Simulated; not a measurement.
PtTe₂:
```
PtTe2
1.0
    6.12497     0.00000     0.00000
    0.00000     6.42261     0.00000
    0.00000     0.00000    30.00000
Pt Te
2 4
Direct
  0.00000   0.00000   0.50000
  0.50000   0.50000   0.50000
  0.11874   0.36790   0.47141
  0.88126   0.63210   0.52859
  0.38126   0.86790   0.47141
  0.61874   0.13210   0.52859
```
Free-standing layer in the xy plane with vacuum along z and no interaction between images.

Relaxed with PBE. Special points in fractions of this cell's reciprocal vectors: Γ (0.000, 0.000, 0.000); X (0.500, 0.000, 0.000); S (0.500, 0.500, 0.000); Y (0.000, 0.500, 0.000).

Q: List the band energies nearest the valence-band maximum at these points for PBE in a plane-wave PAW code.

A: In eV from the valence-band maximum; about four levels below and three above (degenerate sets whole), none deeper than 8.9 eV; points with the same levels are listed once.

```tsv
k	below	above
Γ	-1.07 -1.02 -0.47 -0.40	1.60 2.07 2.08
X	-1.03 -1.03 -0.10 -0.10	1.50 1.50 2.75 2.75
S	-1.17 -1.17 -0.58 -0.58	1.91 1.91 2.62 2.62
Y	-0.89 -0.89 -0.23 -0.23	1.59 1.59 2.36 2.36
```

Space group P2_1/c (puckered pentagonal (PdSe2)-type). The layer was typed in or built on a layer type; whether it exists free-standing was not checked. The cell was relaxed with PBE under the symmetry of its start; whether a distortion lowers the energy is not shown. The run is not spin-polarised. Scalar-relativistic: spin–orbit coupling is off unless named, which matters more the heavier the elements.

Potentials: the later of the program's two PAW sets.
